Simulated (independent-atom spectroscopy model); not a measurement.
Calculated thin-foil intensities (RBEB ionisation, xraylib yields and rates) for an ideal detector. Only a fixed set of main lines is modelled (Kα, Kβ; from Sc Lℓ, Lη, Lα, Lβ1-4,6,15, Lγ1-3; from Gd Mα and Mβ, which are rough), and Siegbahn partners within 80 eV are merged at their weighted mean. Lines under 0.5 % are left out. Conditions: 60 keV beam, spectrum up to 10 keV.

Task: Which composition gives this spectrum?

| energy (keV) | relative intensity |
| --- | --- |
| 1.487 | 100.0 |
| 1.554 | 1.3 |
| 1.773 | 16.4 |
| 1.834 | 5.2 |
| 8.391 | 7.1 |
| 9.672 | 3.1 |
| 9.819 | 0.57 |
| 9.960 | 1.3 |

In this model the signal per atom, relative to the largest, is 0.508 for the peak at 1.487, 1.00 for the peak at 1.773.

A. Al₂W
B. Al₄W
C. Al₅W
D. Al₁₂W

Result: D. Assignments: 1.487 Al Kα1,2, 1.554 Al Kβ1,3, 1.773 W Mα1,2, 1.834 W Mβ, 8.391 W Lα1,2, 9.672 W Lβ1, 9.819 W Lβ3, 9.960 W Lβ2,15. Intensity over signal per atom gives Al 100.0/0.508 ≈ 200, W 16.4/1.00 ≈ 16, in the ratio 12 : 1.
